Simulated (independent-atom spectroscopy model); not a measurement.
X-ray reflectivity of Ta / ZrN / SrTiO₃

Simulated: specular X-ray reflectivity by Parratt recursion with Névot-Croce roughness and Henke factors; no beam divergence or background; θ is the grazing angle of incidence, not 2θ. Photon energy 17479.3 eV; layers from the top.

| layer | density (g/cm³) | thickness (nm) | roughness of its top (nm) |
| --- | --- | --- | --- |
| Ta | 16.35 | 1.64 | 0.32 |
| ZrN | 6.59 | 20.7 | 0.55 |
| SrTiO₃ | 5.12 | substrate | 0.25 |

```tsv
θ (°)	log₁₀ R
0.07	-0.03
0.09	-0.03
0.11	-0.05
0.13	-0.06
0.15	-0.11
0.17	-0.55
0.19	-0.75
0.21	-0.88
0.23	-1.15
0.25	-1.19
0.27	-1.23
0.29	-1.40
0.31	-1.53
0.33	-1.55
0.35	-1.60
0.37	-1.73
0.39	-1.84
0.41	-1.87
0.43	-1.90
0.45	-2.00
0.47	-2.13
0.49	-2.18
0.51	-2.20
0.53	-2.27
0.55	-2.39
0.57	-2.48
0.59	-2.50
0.61	-2.54
0.63	-2.65
0.65	-2.77
0.67	-2.82
0.69	-2.84
0.71	-2.91
0.73	-3.05
0.75	-3.14
0.77	-3.16
0.79	-3.20
0.81	-3.32
0.83	-3.45
0.85	-3.50
0.87	-3.51
0.89	-3.59
0.91	-3.75
0.93	-3.85
0.95	-3.85
0.97	-3.88
0.99	-4.01
1.01	-4.17
1.03	-4.20
1.05	-4.18
```

The reflectivity stays below one half from 0.17° on. Away from its ends the grid shows no minima deeper than 0.02 in log₁₀ R, and log₁₀ R is -4.2 at 1.05°.
